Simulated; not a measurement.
An input:

Input:
```yaml
crystal:
  lattice:
    - [3.3339335146, 0.0, 0.0]
    - [-1.6669667573, 2.8872711182, 0.0]
    - [0.0, 0.0, 5.5351638983]
  atoms:
    - { symbol: Sb, position: [0.3333333333, 0.6666666667, 0.25] }
    - { symbol: Sb, position: [0.6666666667, 0.3333333333, 0.75] }
kpoints:
  mp_grid: { grid: [14, 14, 8] }
  band_path:
    path:
      - [[0.0, 0.0, 0.0], [0.5, 0.0, 0.0], [0.3333333333, 0.3333333333, 0.0], [0.0, 0.0, 0.0], [0.0, 0.0, 0.5], [0.5, 0.0, 0.5], [0.3333333333, 0.3333333333, 0.5], [0.0, 0.0, 0.5]]  # Γ-M-K-Γ-A-L-H-A
      - [[0.5, 0.0, 0.5], [0.5, 0.0, 0.0]]  # L-M
      - [[0.3333333333, 0.3333333333, 0.5], [0.3333333333, 0.3333333333, 0.0]]  # H-K
    npoints: 12
hamiltonian:
  xc: r2scan
  dispersion: d4
  pseudopotentials: { kind: paw }
scf:
  n_extra_bands: 8
  convergence: { dr2_threshold: 0.0000000001 }
  occupations: { method: gaussian, width: 0.05 }
checkpoint: { write: metal.run }
output:
  forces: true
  stress: true
  eigenvalues: true
  cutoff_correction: 700 eV
  dos:
    e_range: [-15.0, 12.0]
    de: 0.05
    nscf_kmesh: { grid: [21, 21, 11] }
    projected: { site_lists: { cell: [Sb] } }
```

Task: How many symmetry operations and irreducible k-points will the run report?

Result: 24 operations, 120 of 1568 k-points.

Task: With a cutoff of 500 eV, how many plane waves at Γ?

Result: 1317.

It took roughly 50 core-seconds on shared server cores.

Space group P6_3/mmc (hcp (Mg type)). The workflow started from an entry of the Crystallography Open Database (COD), which files this formula under 5 space groups. It is not the phase usual at ambient conditions (space group No. 166). Symmetry was held in the r²SCAN+D4 relaxation; its stability against distortions is not shown here. Spin–orbit coupling is left out wherever it is not named.

Potentials: the later of the program's two PAW sets.

The program is a plane-wave DFT code.
